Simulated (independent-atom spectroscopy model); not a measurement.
# Electron backscattering and penetration of B₃Ir₂

Material: B₃Ir₂, density 13.534 g/cm³ (from a DFT-relaxed cell). Monte Carlo simulation with 6000 electron tracks, free-atom Dirac elastic cross sections and the Joy-Luo stopping power; no straggling, secondaries or channelling.

Beam tilt 0° from the normal.

```csv
beam (keV),backscatter coefficient,mean exit energy / beam energy,depth holding 99 % of tracks (nm),median deposition depth (nm),radius holding 90 % of exits (nm)
7,0.42,0.75,150,44,72
10,0.43,0.75,250,74,130
30,0.45,0.77,1400,400,740
```

Run: 1.2 s of CPU time on 1 thread of Intel(R) Xeon(R) Processor @ 2.60GHz (shared host), peak memory 0.87 GiB.
